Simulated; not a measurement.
SiO2 in space group P6_222 (No. 180; Si on 3c, O on 6j), r²SCAN (plane waves, PAW). The conduction-band minimum lies at Γ, with 1 equivalent valley. Second derivatives d²E/dk² of the lowest band at one valley (eV·Å²), along Cartesian directions:

| direction | d²E/dk² |
|---|---|
| [100] | 14.41 |
| [010] | 14.41 |
| [001] | 14.89 |
| [110] | 14.41 |
| [101] | 14.65 |
| [011] | 14.65 |

Task: Find the principal effective masses, the density-of-states mass and the conductivity mass.

Result: Off-diagonal terms follow from H_xy = H[110] − (H_xx + H_yy)/2, and m*/mₑ = 7.620 eV·Å² over each eigenvalue: 0.51, 0.53, 0.53. One valley's DOS mass (m₁m₂m₃)^(1/3) = 0.52, conductivity mass 3/(Σ 1/mᵢ) = 0.52 mₑ.

Task: What effective density of states Nc follows at 300 K for parabolic valleys?

Result: Nc = 2.509e19 × 1 × (0.52)^(3/2) ≈ 9.4e18 cm⁻³.

This is a known high-temperature phase of the composition, computed here at zero pressure and temperature. Symmetry was held in the r²SCAN relaxation; its stability against distortions is not shown here.

Potentials: the later of the program's two PAW sets.

Edges and masses are those of Kohn–Sham bands, whose gap is no quasiparticle gap.
